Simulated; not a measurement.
**Polymorphs of CsYZnTe3**

Level of theory: DFT PBE, scalar-relativistic, plane waves, PAW. All cells share a 420 eV cutoff and Γ-centred k meshes spaced at most about 0.3 Å⁻¹ (about 0.25 or finer for metals, 2π included). No spin polarisation.

The zero of energy is the elements' standard structures at the same level; no fitted shifts are applied.

Temperature and zero-point effects are left out. Only the structures computed here compete, so a lower one can exist. Spin–orbit coupling, which can matter for Te, is left out. Kohn–Sham gaps at this level usually fall short of measured ones. The missing spin–orbit coupling can work the other way here. The reference form of Te is held partly by dispersion forces, which this level lacks.

Invented guesses and database cells were relaxed alike, and ends that match in structure were merged. ΔE counts from the first row. Coordination counts Te atoms around Cs, Y and Zn (those within 1.25 times the shortest such distance or 1.15 times the sum of covalent radii). The ends were matched against large subsets of the Crystallography Open Database and the Materials Project, so a missing match doesn't prove that a structure is unreported.

```csv
#,reached from,type and space group,atoms,Å³/atom,coordination,ΔE (meV/atom),gap on mesh (eV),in databases
1,a measured cell (COD),Cmcm (No. 63),12,37.6,"Cs 8, Y 6, Zn 4",0,1.42,COD
2,ZrScMnNi3 type (R3m),R3m (No. 160),6,40.4,"Cs 9, Y 6, Zn 3",253,0.37,-
3,YSiBRh3 type (P-6m2),P-6m2 (No. 187),6,36.0,"Cs 12, Y 6, Zn 6",365,0.00,-
4,"LaAlCuNi3 type (P2/m), changed on relaxing",Pmmm (No. 47),6,37.1,"Cs 4, Y 6, Zn 4",457,0.00,-
```

The lowest: Space group Cmcm (No. 63), orthorhombic, a = 4.440 Å, b = 17.333 Å, c = 11.738 Å. Cs is surrounded by 6 Te at 3.92–3.94 Å, 2 Te at 4.27 Å, 2 Zn at 4.36 Å and 2 Cs at 4.44 Å; Y is surrounded by 6 Te at 3.10–3.11 Å; around Zn lie 4 Te at 2.66–2.77 Å, 4 Y at 3.73 Å and 2 Cs at 4.36 Å; Te on a site of symmetry m is surrounded by 1 Zn at 2.66 Å, 2 Y at 3.10 Å, 2 Cs at 3.92 Å and 1 Cs at 4.27 Å; Te on a site of symmetry m2m is surrounded by 2 Zn at 2.77 Å, 2 Y at 3.11 Å and 2 Cs at 3.94 Å. Its energy over the elements is −1.122 eV/atom. It is a structure that the Crystallography Open Database (COD) lists.

```xyz
12
Lattice="2.2199 -8.6665 0.0000 2.2199 8.6665 0.0000 0.0000 0.0000 11.7384" Properties=species:S:1:pos:R:3 pbc="T T T"
Cs    2.2199    4.2953    8.8038
Cs    2.2199   -4.2953    2.9346
Y     0.0000    0.0000    5.8692
Y     0.0000    0.0000    0.0000
Zn    2.2199   -0.6149    8.8038
Zn    2.2199    0.6149    2.9346
Te    2.2199   -2.0470    6.5604
Te    2.2199    2.0470    0.6912
Te    2.2199    2.0470    5.1780
Te    2.2199   -2.0470   11.0472
Te    2.2199   -7.6249    8.8038
Te    2.2199    7.6249    2.9346
```

The second: Space group R3m (No. 160), trigonal, a = 8.388 Å, c = 11.921 Å. Cs has 1 Zn at 3.84 Å, 3 Te at 4.02 Å and 6 Te at 4.26 Å; Y is surrounded by 3 Te at 3.01 Å, 1 Zn at 3.10 Å and 3 Te at 3.26 Å; Zn is surrounded by 3 Te at 2.58 Å, 1 Y at 3.10 Å and 1 Cs at 3.84 Å; Te is surrounded by 1 Zn at 2.58 Å, 1 Y at 3.01 Å, 1 Y at 3.26 Å, 1 Cs at 4.02 Å, 4 Te at 4.19–4.20 Å and 2 Cs at 4.26 Å. Counting Te atoms around Cs, Y and Zn, the first has Cs 8, Y 6, Zn 4 and the second has Cs 9, Y 6, Zn 3. Cells relaxed within their symmetry can be saddle points. Some candidate types were left out of the draw beforehand, so a known form may be missing.
